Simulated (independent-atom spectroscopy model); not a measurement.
**InSb: neutron scattering length density**

Material: InSb, density 5.78 g/cm³ (nominal value). Computed from tabulated neutron scattering lengths and cross sections; absorption goes as the wavelength, and magnetic scattering is left out. The compound holds a resonant absorber, so the scattering length and the 1/v rule are uncertain.

Wavelength 4.75 Å.

- Scattering length density: 1.42 × 10⁻⁶ Å⁻²
- Absorption coefficient: 7.72 cm⁻¹
- Incoherent coefficient: 0.00795 cm⁻¹
- N × coherent cross section (no crystal structure): 0.0880 cm⁻¹
- 1/e length, absorption and incoherent: 1.29 mm
- X-ray scattering length density at Cu Kα (rₑNΣf₁, Henke): 41.5 × 10⁻⁶ Å⁻²
